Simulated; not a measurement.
Here is the system:

GaP:
```cif
data_Ga4P4
_chemical_formula_sum 'Ga4 P4'
_space_group_name_H-M_alt 'Fm-3m'
_space_group_IT_number 225
_space_group_name_Hall '-F 4 2 3'
_cell_length_a 5.08746
_cell_length_b 5.08746
_cell_length_c 5.08746
_cell_angle_alpha 90.000
_cell_angle_beta 90.000
_cell_angle_gamma 90.000
loop_
_atom_site_label
_atom_site_type_symbol
_atom_site_symmetry_multiplicity
_atom_site_Wyckoff_symbol
_atom_site_fract_x
_atom_site_fract_y
_atom_site_fract_z
_atom_site_occupancy
Ga1 Ga 4 a 0.00000 0.00000 0.00000 1
P1 P 4 b 0.50000 0.50000 0.50000 1
```
(The calculation used a cell of 2 atoms; values per cell refer to that cell.)

This is the PBEsol-relaxed structure.

Q: All from plane-wave PAW PBEsol, unless another level is named. Predict the electronic character.

A: metallic (no gap).

Q: Predict the formation energy from the elements (no fitted shifts).

A: -0.068 eV/atom.

Q: What about the density of states at the Fermi level?

A: 0.54 states/eV per atom (mean over ±0.08 eV).

Q: Give the gap with spin–orbit coupling.

A: none (metallic).

The start of the workflow was typed in or built on a structure type; neither database checked (COD, Materials Project) lists it. It is not the phase usual at ambient conditions (space group No. 216). The PBEsol relaxation kept the symmetry of its start; of distortions, only those at the zone centre were tested. The references are the lowest solids computed at this level, not always the standard phases. Scalar-relativistic: spin–orbit coupling is off unless named, which matters more the heavier the elements.

Potentials: the earlier of the program's two PAW sets. The files were generated under PBE; for other functionals the program regenerates the frozen cores, and for LDA and PBEsol the local potential too.
